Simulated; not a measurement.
## PaF2 in the MoSi2-type structure

Computed with an electronic-structure code (plane waves, PAW, 420 eV cutoff): PBE, scalar-relativistic, collinear spin, 14×14×14 k-mesh, Gaussian smearing of 0.05 eV. The datasets are the program's generated set soft_2.

```
CELL_PARAMETERS angstrom
-1.69528 1.69528 3.81928
1.69528 -1.69528 3.81928
1.69528 1.69528 -3.81928
ATOMIC_POSITIONS crystal
Pa 0.00000 0.00000 0.00000
F 0.32940 0.32940 0.00000
F 0.67060 0.67060 0.00000
```

The cell came from substitution into a structure type; whether the compound takes it is for experiment to say.

Magnetic state: ferromagnetic, site spin moments Pa 1.43 μB.

The geometry was relaxed with PBE and stays fixed; the gap of the first row includes a band path, the others are on their meshes. A negative pressure means that the level wants a smaller cell.

```csv
level,k-mesh,gap (eV),P (GPa),largest spin moment (μB),f electrons (Löwdin)
PBE,14×14×14,metal,0.0,1.43,2.05
```

(1) What do the gap, the largest spin moment and the pressure become under PBEsol (14×14×14)?

(2) What do the gap, the largest spin moment and the pressure become under LDA (14×14×14)?

Answers:

(1) Gap zero (metallic), pressure -6.1 GPa, largest spin moment 1.40 μB.

(2) Gap zero (metallic), pressure -10.5 GPa, largest spin moment 1.33 μB.

**Reading the ladder.**

To first order a pressure P at this geometry moves the equilibrium volume by ΔV/V ≈ P/B0, with B0 = 93 GPa from PBE's equation of state: PBEsol −6.10/93.4 = −6.5 %, about 13.7 Å³/atom; LDA −10.46/93.4 = −11.2 %, about 13.0 Å³/atom (from 14.64). These are estimates, not relaxations, and those over 6 % overshoot where the cell shrinks, since it stiffens.

The pressures rise from LDA over PBEsol to PBE. The gradient terms favour an uneven density and so weaken the binding; PBEsol's are smaller than PBE's, and LDA has none.

No row holds spin–orbit coupling, which matters for elements this heavy.

Semilocal functionals without a Hubbard U often give a metal, as here, for f-electron compounds that are insulators.

Pressures are a third of the stress tensor's trace.

Timing: 10 of the runs behind this (inputs of 3 atoms) took 29 s to 2.6 min of wall time each (median 1.8 min), on 2 threads (processor not recorded). Among them: PBEsol single point, 29 s; LDA single point, 29 s; PBE fixed-volume relaxation (7 runs), 99 s to 2.6 min each. This isn't a like-for-like benchmark. The program was a development build.
